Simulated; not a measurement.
GaMo$_{3}$N (anti-perovskite, Pm-3m), DFT-PBEsol with PAW potentials, all energies at zero smearing, with the estimated change up to a 700 eV cutoff added, with one set of potentials and settings (totals compare only within such a set). Cell of 5 atoms (1 Ga, 3 Mo, 1 N): -18815.483 eV.

```
element             reference phase  E (eV/atom)
-------  --------------------------  -----------
Ga        Cmce, 4 atoms in the cell   -3743.2073
Mo       Im-3m, 1 atoms in the cell   -4897.5018
N         Pa-3, 8 atoms in the cell    -378.4910
```

Formation energy per atom, worked out: (-18815.483 − 1×(-3743.2073) − 3×(-4897.5018) − 1×(-378.4910))/5 = -0.256 eV/atom (-25 kJ per mol of atoms), at 0 K, without zero-point energy or fitted corrections.

The start of the workflow was typed in or built on a structure type; neither database checked (COD, Materials Project) lists it. Its standing as an ambient phase is unchecked. The cell was relaxed with PBEsol under the symmetry of its start; phonons show weakly imaginary modes. The workflow began spin-polarised and lost its moments. The references are the lowest solids computed at this level, not always the standard phases (solids in place of the gases).

Potentials: the earlier of the program's two PAW sets. The files were generated under PBE; for other functionals the program regenerates the frozen cores, and for LDA and PBEsol the local potential too.
